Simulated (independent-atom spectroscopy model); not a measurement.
Angle-resolved photoemission from 4.1 nm V on SiO₂

Model calculation of the angle-resolved photoelectron peak ratio of a uniform film on a substrate, with effective attenuation lengths from TPP-2M inelastic mean free paths (nominal band gaps) corrected for elastic scattering by the single-scattering albedo, Dirac-Hartree-Slater cross sections, magic-angle geometry in the dipole approximation. Angles are from the surface normal. Film V (5.92 g/cm³) on SiO₂ (2.2 g/cm³), photon energy 9251.7 eV, peaks V 1s (film) and Si 1s (substrate).

Attenuation lengths: 4.96 nm for the film peak in the film, 8.99 nm for the substrate peak in the film and 15.2 nm in the substrate.

The ratio is R = R∞·[1 − exp(−d/(L_f cos θ))]/exp(−d/(L_s cos θ)), with L_f and L_s the first two lengths and R∞ = 6.502 the ratio of the bulk signals, which holds the third.

| emission angle (°) | film/substrate ratio |
| --- | --- |
| 0 | 5.77 |
| 10 | 5.87 |
| 20 | 6.18 |
| 30 | 6.77 |
| 40 | 7.79 |
| 45 | 8.54 |
| 50 | 9.57 |
| 55 | 11.0 |
